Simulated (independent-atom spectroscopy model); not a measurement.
Ion backscattering of AlInI₄

Material: AlInI₄, density 4.1 g/cm³ (from a DFT-relaxed cell). Simulated ion backscattering from a thin film (Rutherford cross sections with L'Ecuyer screening, mean atomic weights, no energy loss or resonances); ideal resolution, and atoms about as light as the ion give no peak.

Input settings:

```yaml
task: "rbs"
elements: ["Al", "In", "I"]
counts: [1, 1, 4]
density: 4.1   # g/cm^3
ion: "He"
ion_energy: 1.0   # MeV
scattering_angle: 160   # deg
```

Conditions: 1 MeV ⁴He ions, scattering angle 160°.

```csv
energy (keV),assignment,relative intensity,kinematic factor,cross section (b/sr)
560,Al,1.5,0.5600,0.890
873,In,21.4,0.8735,13.0
885,I,100.0,0.8848,15.1
```

Question: How do the shares of the listed intensity compare with the atomic fractions?

Answer: I: 81.4 % of the intensity, 66.7 % of the atoms; In: 17.4 % of the intensity, 16.7 % of the atoms; Al: 1.2 % of the intensity, 16.7 % of the atoms. The Rutherford cross section grows roughly as Z².
